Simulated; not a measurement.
In plane-wave PAW PBE, SiS$_{2}$ in the orthorhombic phase (Ibam; Si on 4a, S on 8j) relaxes to a = 6.372 Å, b = 11.105 Å, c = 5.592 Å. Si has 4 nearest neighbours from 2.15 Å (tetrahedral); S has 2 nearest neighbours from 2.15 Å (bent). Its formation energy from the elements is -0.68 eV/atom, with no fitted shifts.

The Kohn–Sham gap is 3.09 eV (indirect).

The PBE relaxation kept the symmetry of its start. The volume lies over 15 % above that of the usual cell of this phase: another minimum, or an error of the functional. A crystal of weakly bound chains computed without a dispersion correction: the cell and the soft elastic constants depend strongly on that. The references are the lowest solids computed at this level, not always the standard phases.

Potentials: the later of the program's two PAW sets.
